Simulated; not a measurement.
Input file for the program:

Input:
```yaml
crystal:
  lattice:
    - [0.0, 1.945, 1.945]
    - [1.945, 0.0, 1.945]
    - [1.945, 1.945, 0.0]
  atoms:
    - { symbol: Pd, position: [0.0, 0.0, 0.0] }
kpoints:
  mp_grid: { grid: [14, 14, 14] }
hamiltonian:
  xc: r2scan
  dispersion: d4
  pseudopotentials: { paw: { folder: ./paw }, kind: paw }
scf:
  occupations: { method: gaussian, width: 0.1 }
relax:
  f_tol: 0.02
  max_steps: 150
  cell: {}
output: { eigenvalues: true }
```

Output (shortened):

```
Pseudopotential: Pd, paw, valence charge 18
Functional definition: r2SCAN
Crystal: 1 atoms, lattice volume = 14.716 Å³
Basis set: ecut = 500 eV, 339 PW (Γ), exchange–correlation on 96×96×96 points (64 copies of the dense FFT grid, shifted against one another)
Bands: 13, of which v1, the nominal top of the filled ones, is band 9 counted from 1 (8 counted from 0)
Symmetry: 48 space group operations
Space group: Fm-3m (ITA 225), of the structure as read, at distance tolerance 2.5e-5 Å
k-points: 104 of 2744
SCF iter   1: F=—  HF=-6986.500442 eV  |F-HF|=—  |Δ(HF+E_count)|=         —  Δρ=1.31e-1  dr2=2.52e0  dr2_τ=3.60e-2  ethr=3.10e-3  ⟨swp⟩=5.1  Hψ=7132  notcnv=0
preconditioner: auto → none
SCF iter   2: F=—  HF=-6985.892419 eV  |F-HF|=—  |Δ(HF+E_count)|=   6.08e-1  Δρ=4.53e-2  dr2=2.70e-1  dr2_τ=3.79e-2  ethr=3.10e-3  ⟨swp⟩=2.8  Hψ=3391  notcnv=0
SCF iter   3: F=—  HF=-6985.909240 eV  |F-HF|=—  |Δ(HF+E_count)|=   1.68e-2  Δρ=1.30e-2  dr2=1.89e-2  dr2_τ=1.01e-3  ethr=1.50e-3  ⟨swp⟩=2.8  Hψ=2282  notcnv=0
SCF iter   4: F=—  HF=-6985.918140 eV  |F-HF|=—  |Δ(HF+E_count)|=   8.90e-3  Δρ=2.68e-3  dr2=8.19e-4  dr2_τ=4.18e-5  ethr=1.05e-4  ⟨swp⟩=2.0  Hψ=2216  notcnv=0
SCF iter   5: F=—  HF=-6985.918098 eV  |F-HF|=—  |Δ(HF+E_count)|=   4.19e-5  Δρ=2.61e-4  dr2=8.89e-6  dr2_τ=5.18e-7  ethr=4.55e-6  ⟨swp⟩=2.5  Hψ=2248  notcnv=0
SCF iter   6: F=—  HF=-6985.918097 eV  |F-HF|=—  |Δ(HF+E_count)|=   7.01e-7  Δρ=4.35e-5  dr2=2.78e-7  dr2_τ=7.16e-9  ethr=4.94e-8  ⟨swp⟩=2.0  Hψ=1863  notcnv=0
SCF iter   7: F=-6985.918097 eV  HF=-6985.918097 eV  |F-HF|=6.61e-10  |Δ(HF+E_count)|=   8.98e-9  Δρ=3.83e-6  dr2=2.16e-9  dr2_τ=2.30e-11  ethr=5.56e-10  ⟨swp⟩=5.0  Hψ=5932  notcnv=0
SCF 1 converged in 7 iterations: F = -6985.918097 eV  dr2 = 2.16e-9
relax step   1: F+E_penalty+E_count = -6985.91809695 eV  Δ(F+E_penalty+E_count) = +0.000e0 eV  max|allowed force component| = 0.000e0 eV/Å  Δτ_max = 0.0000 Å  P = +1.796 GPa  Ω = 14.716 Å³  (7 SCF iters, dr2 threshold 1.00e-7 eV, accepted)
Crystal: 1 atoms, lattice volume = 14.950 Å³
iter 1 solved again at ethr=9.29e-6 eV; its pass at ethr=3.10e-3 eV (dr2=1.67e-3 eV) is discarded
SCF iter   1: F=—  HF=-6985.911355 eV  |F-HF|=—  |Δ(HF+E_count)|=         —  Δρ=3.40e-3  dr2=1.78e-3  dr2_τ=3.96e-3  ethr=9.29e-6  ⟨swp⟩=1.0  Hψ=8881  notcnv=0
preconditioner: auto → none
SCF iter   2: F=—  HF=-6985.918650 eV  |F-HF|=—  |Δ(HF+E_count)|=   7.30e-3  Δρ=3.72e-3  dr2=1.74e-3  dr2_τ=1.33e-4  ethr=9.29e-6  ⟨swp⟩=2.0  Hψ=2046  notcnv=0
SCF iter   3: F=—  HF=-6985.918188 eV  |F-HF|=—  |Δ(HF+E_count)|=   4.62e-4  Δρ=1.13e-3  dr2=1.34e-4  dr2_τ=6.57e-6  ethr=9.29e-6  ⟨swp⟩=2.3  Hψ=1869  notcnv=0
SCF iter   4: F=—  HF=-6985.918162 eV  |F-HF|=—  |Δ(HF+E_count)|=   2.64e-5  Δρ=4.49e-4  dr2=3.05e-5  dr2_τ=9.74e-7  ethr=7.43e-7  ⟨swp⟩=2.4  Hψ=2167  notcnv=0
SCF iter   5: F=—  HF=-6985.918156 eV  |F-HF|=—  |Δ(HF+E_count)|=   5.32e-6  Δρ=2.46e-4  dr2=9.01e-6  dr2_τ=2.09e-7  ethr=1.69e-7  ⟨swp⟩=1.0  Hψ=1352  notcnv=0
SCF iter   6: F=—  HF=-6985.918155 eV  |F-HF|=—  |Δ(HF+E_count)|=   1.20e-6  Δρ=1.43e-4  dr2=3.01e-6  dr2_τ=8.66e-8  ethr=5.01e-8  ⟨swp⟩=1.0  Hψ=1352  notcnv=0
SCF iter   7: F=—  HF=-6985.918155 eV  |F-HF|=—  |Δ(HF+E_count)|=   4.78e-7  Δρ=7.42e-5  dr2=8.04e-7  dr2_τ=2.58e-8  ethr=1.67e-8  ⟨swp⟩=1.0  Hψ=1352  notcnv=0
SCF iter   8: F=-6985.918155 eV  HF=-6985.918155 eV  |F-HF|=4.72e-8  |Δ(HF+E_count)|=   1.62e-7  Δρ=2.19e-5  dr2=6.98e-8  dr2_τ=2.25e-9  ethr=5.56e-10  ⟨swp⟩=2.3  Hψ=4619  notcnv=0
SCF 2 converged in 8 iterations: F = -6985.918155 eV  dr2 = 6.98e-8
relax step   2: F+E_penalty+E_count = -6985.91815455 eV  Δ(F+E_penalty+E_count) = -5.760e-5 eV  max|allowed force component| = 0.000e0 eV/Å  Δτ_max = 0.0000 Å  P = -1.231 GPa  Ω = 14.950 Å³  energy of the carried Pulay correction = -3.185e-4 eV  (8 SCF iters, …
Crystal: 1 atoms, lattice volume = 14.854 Å³
iter 1 solved again at ethr=1.40e-6 eV; its pass at ethr=3.10e-3 eV (dr2=2.53e-4 eV) is discarded
SCF iter   1: F=—  HF=-6985.917504 eV  |F-HF|=—  |Δ(HF+E_count)|=         —  Δρ=1.35e-3  dr2=2.78e-4  dr2_τ=6.54e-4  ethr=1.40e-6  ⟨swp⟩=1.7  Hψ=8329  notcnv=0
preconditioner: auto → none
SCF iter   2: F=—  HF=-6985.918744 eV  |F-HF|=—  |Δ(HF+E_count)|=   1.24e-3  Δρ=1.46e-3  dr2=2.66e-4  dr2_τ=2.03e-5  ethr=1.40e-6  ⟨swp⟩=2.0  Hψ=2032  notcnv=0
SCF iter   3: F=—  HF=-6985.918671 eV  |F-HF|=—  |Δ(HF+E_count)|=   7.26e-5  Δρ=4.42e-4  dr2=2.04e-5  dr2_τ=9.95e-7  ethr=1.40e-6  ⟨swp⟩=2.3  Hψ=1896  notcnv=0
SCF iter   4: F=—  HF=-6985.918665 eV  |F-HF|=—  |Δ(HF+E_count)|=   5.85e-6  Δρ=1.62e-4  dr2=3.98e-6  dr2_τ=1.26e-7  ethr=1.13e-7  ⟨swp⟩=2.4  Hψ=2159  notcnv=0
SCF iter   5: F=—  HF=-6985.918665 eV  |F-HF|=—  |Δ(HF+E_count)|=   5.46e-7  Δρ=8.97e-5  dr2=1.19e-6  dr2_τ=2.81e-8  ethr=2.21e-8  ⟨swp⟩=1.0  Hψ=1352  notcnv=0
SCF iter   6: F=—  HF=-6985.918665 eV  |F-HF|=—  |Δ(HF+E_count)|=   1.53e-7  Δρ=5.25e-5  dr2=4.04e-7  dr2_τ=1.17e-8  ethr=6.62e-9  ⟨swp⟩=1.0  Hψ=1352  notcnv=0
SCF iter   7: F=-6985.918664 eV  HF=-6985.918665 eV  |F-HF|=6.02e-8  |Δ(HF+E_count)|=   6.68e-8  Δρ=2.49e-5  dr2=9.04e-8  dr2_τ=2.83e-9  ethr=5.56e-10  ⟨swp⟩=3.0  Hψ=4398  notcnv=0
SCF 3 converged in 7 iterations: F = -6985.918664 eV  dr2 = 9.04e-8
relax step   3: F+E_penalty+E_count = -6985.91866447 eV  Δ(F+E_penalty+E_count) = -5.099e-4 eV  max|allowed force component| = 0.000e0 eV/Å  Δτ_max = 0.0000 Å  P = -0.026 GPa  Ω = 14.854 Å³  energy of the carried Pulay correction = -1.884e-4 eV  (7 SCF iters, …
Crystal: 1 atoms, lattice volume = 14.854 Å³
iter 1 solved again at ethr=3.01e-8 eV; its pass at ethr=3.10e-3 eV (dr2=5.42e-6 eV) is discarded
SCF iter   1: F=—  HF=-6985.918853 eV  |F-HF|=—  |Δ(HF+E_count)|=         —  Δρ=5.00e-5  dr2=1.40e-7  dr2_τ=1.43e-7  ethr=3.01e-8  ⟨swp⟩=2.9  Hψ=10783  notcnv=0
preconditioner: auto → none
SCF iter   2: F=—  HF=-6985.918852 eV  |F-HF|=—  |Δ(HF+E_count)|=   7.69e-7  Δρ=2.39e-5  dr2=3.18e-8  dr2_τ=1.48e-8  ethr=7.75e-10  ⟨swp⟩=2.1  Hψ=2119  notcnv=0
SCF iter   3: F=—  HF=-6985.918852 eV  |F-HF|=—  |Δ(HF+E_count)|=   6.27e-9  Δρ=1.34e-5  dr2=2.78e-9  dr2_τ=4.93e-9  ethr=1.77e-10  ⟨swp⟩=2.5  Hψ=1916  notcnv=0
SCF iter   4: F=—  HF=-6985.918852 eV  |F-HF|=—  |Δ(HF+E_count)|=   1.26e-8  Δρ=2.18e-6  dr2=7.63e-11  dr2_τ=1.47e-10  ethr=1.54e-11  ⟨swp⟩=2.0  Hψ=2208  notcnv=0
SCF iter   5: F=-6985.918852 eV  HF=-6985.918852 eV  |F-HF|=9.09e-13  |Δ(HF+E_count)|=  4.44e-10  Δρ=1.87e-7  dr2=4.41e-12  dr2_τ=3.48e-13  ethr=1.00e-12  ⟨swp⟩=5.0  Hψ=5168  notcnv=0
SCF 4 converged in 5 iterations: F = -6985.918852 eV  dr2 = 4.41e-12
relax step   4: F+E_penalty+E_count = -6985.91885177 eV  Δ(F+E_penalty+E_count) = -1.873e-4 eV  max|allowed force component| = 0.000e0 eV/Å  Δτ_max = 0.0000 Å  P = -0.018 GPa  Ω = 14.854 Å³  stress off target by 1.82e-2 GPa  SCF on the basis re-selected at …
basis re-selected at this cell: Δ(F+E_penalty+E_count) = -1.873e-4 eV, ΔP = +0.008 GPa vs the last step
SCF converged after 5 iterations
Stability not checked: this state was not tested for a lower state beside it, because too few of the mixer's solves of this state at the end of the SCF gave a …
Free energy (F): -6985.918852 eV
Harris-Foulkes:  -6985.918852 eV  (|F-HF|=9.09e-13)
Internal energy: -6985.905143 eV  (E = F + TS)
E sigma→0 (E₀):  -6985.911997 eV
Entropy (-TS):   -0.013709 eV (-13.709 meV/atom)
Fermi energy:    19.244618 eV
--- Per-component energies (eV) ---
  E_band       = -160.201328
  E_kinetic    = 450.717222
  E_local      = -1848.910782  (includes V_loc(G=0)·N_el)
  E_nonlocal   = 371.410232
  E_hartree    = 745.512728
  E_xc         = -130.186361
  E_vxc        = -189.648818  (∫ρ·V_xc dr)
  E_paw        = -3832.950304  (= ΣΔE_a)
  E_vpaw       = -448.954926  (= ΣTr[D̂ρ^β])
  E_aug_tail   = 0.000170  (compensation charges beyond the density's cutoff)
  E_vtau       = 14.160007  (kinetic-family band-sum trace: ∫τ·v_τ [+ j·A + Jᵃ·Aᵃ] dr)
  E_ewald      = -2740.878000
  E_disp       = -0.167964  (pairwise vdW)
  E_core_change = -0.452083  (= ΣΔE_core)
  E_smearing   = -0.013709  (= −TS)
  E_closure    = 0.000000  (closes the sum)
  Σ components = -6985.918852   (vs F -6985.918852, Δ=0.00e0)
  [band-id]    e_kinetic+e_local+e_nonlocal+2·e_hartree+e_vxc+e_vpaw+e_augmentation_tail+e_vtau = -160.201439   (vs E_band -160.201328, Δ=-1.11e-4)
--- Forces (eV/Å), atoms counted from 1 ---
  atom   1  Pd     0.00000000     0.00000000     0.00000000
  max |Σ_I F_I| component: 0.0 eV/Å
--- Stress (GPa, compression-positive) ---
       -0.018218       0.000000       0.000000
        0.000000      -0.018218       0.000000
        0.000000       0.000000      -0.018218
  P = ⅓ Tr σ = -0.0182 GPa (-0.182 kbar)
--- Band table (eV; the first three rows and the last of 104) ---
  k-point 0: bands = ["-67.1567", "-31.8275", "-31.8275", "-31.8275", "12.1829", "16.3577", "16.3577", "16.3577", "17.9451", "17.9451", "36.9898", "41.8681", "41.8681"]
  k-point 1: bands = ["-67.1539", "-31.8489", "-31.8305", "-31.8305", "12.3726", "16.2930", "16.4226", "16.4226", "17.9151", "17.9151", "37.1839", "40.7449", "42.0868"]
  k-point 2: bands = ["-67.1460", "-31.9084", "-31.8390", "-31.8390", "12.9008", "16.1607", "16.5715", "16.5715", "17.8762", "17.8762", "37.4275", "38.7629", "42.6880"]
  k-point 103: bands = ["-67.0802", "-32.1348", "-32.0809", "-31.9891", "14.7839", "15.3631", "16.3477", "17.9509", "19.5424", "27.6271", "29.6038", "30.1704", "31.4657"]
--- Relaxed structure (3 steps of the walk, 3 accepted, 1 SCFs on fresh bases) ---
  F+E_penalty+E_count = -6985.91885177 eV   max|allowed force component| = 0.000e0 eV/Å   (the final SCF, on the basis selected at the relaxed cell)
  cell:  # Å, volume = 14.8542 Å³
    - [0.0, 1.9510724167271953, 1.9510724167271953]
    - [1.9510724167271953, 0.0, 1.9510724167271953]
    - [1.9510724167271953, 1.9510724167271953, 0.0]
  atoms:
    - { symbol: Pd, position: [0.0, 0.0, 0.0] }
```

Cost: roughly 13 core-seconds on shared cores.

The r²SCAN+D4 relaxation kept the symmetry of its start. The run is not spin-polarised. The pairwise dispersion correction was not fitted to metals. Spin–orbit coupling is left out wherever it is not named.

Potentials: the earlier of the program's two PAW sets. The files were generated under PBE; for other functionals the program regenerates the frozen cores, and for LDA and PBEsol the local potential too.

The program is a plane-wave DFT code.
